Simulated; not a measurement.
The relaxed structure here is a generated cell of Pb: the first start was made by placing the elements on the sites of a structure type, and the end was not matched to a known phase here, so it may be hypothetical. Known forms of Pb include space group No. 225.

The end point of a relaxation of Pb. Calculation: PBE (plane waves to 420 eV, PAW, scalar-relativistic).

```xyz
1
Lattice="3.2535 0.0000 0.0000 0.0000 3.2535 0.0000 0.0000 0.0000 3.2535" Properties=species:S:1:pos:R:3 pbc="T T T"
Pb     0.0000     0.0000     0.0000
```

Problem. Find the space group and the Wyckoff positions (tolerance 0.01 Å).

Solution. Space group Pm-3m (No. 221); a = 3.254 Å, b = 3.254 Å, c = 3.254 Å, α = 90.00°, β = 90.00°, γ = 90.00°

```
atom  site  symmetry       x       y       z
----  ----  --------  ------  ------  ------
Pb      1a      m-3m  0.0000  0.0000  0.0000
```

This is the simple cubic type.

Problem. Give the shortest distances between elements (the closest pairs, up to four, under 3.6 Å).

Solution. Pb–Pb 3.25 Å.

The volume per atom is 34.44 Å³ and the density comes out as 9.99 g/cm³. The band gap comes out as no gap (metallic) and the density of states at the Fermi level comes out as about 0.59 states/eV/atom (0.05 eV Fermi–Dirac broadening, 14×14×14 k-mesh).

No spin polarisation in the result.

The run could not lose the symmetry of its start: the end is stationary, and may be a saddle point rather than a minimum.
